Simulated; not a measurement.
# A decomposition energy, worked out: Sn3F

These are results of DFT PBE, scalar-relativistic, plane waves, PAW, not measurements. All cells share a 420 eV cutoff and Γ-centred k meshes spaced at most about 0.3 Å⁻¹ (about 0.25 or finer for metals, 2π included). No spin polarisation.

Energies over the elements count from the elements' standard structures at the same level (F₂ as a molecule), with no fitted energy shifts. The references include grey tin.

All energies are static (0 K, no zero-point motion). In Sn3F Im-3m an odd number of electrons in the primitive cell allows no gap without spin; a larger cell or a magnetic state could open one.

A trial structure of Sn3F (reached from: random cell; relaxed: space group Im-3m (No. 229), a = 5.927 Å) has a formation energy of -0.458 eV/atom. At its composition the lowest mixture among the elements and 4 reference phases computed alike (others may be missing) consists of these:

```tsv
phase	source	ΔE_f (eV/atom)
Sn (solid)	element	0.000
SnF2 (P2_12_12_1)	Materials Project	-2.265
```

Question: Write the balanced decomposition and find its energy per atom, per formula unit and per mole of formula units.

Answer: Balancing Sn and F gives 2 Sn3F → 5 Sn + SnF2. The left side holds 8 atoms, and the products take 5/8 (Sn) and 3/8 (SnF2) of them. The mixture therefore lies at 5/8 × (0.000) + 3/8 × (-2.265) = -0.849 eV/atom. The reaction energy is -0.849 − (-0.458) = -0.391 eV/atom. Times 4 atoms that is -1.564 eV per Sn3F, and times 96.485 it is -151 kJ per mole of Sn3F. Decomposition is downhill, so the trial structure is unstable against this mixture.
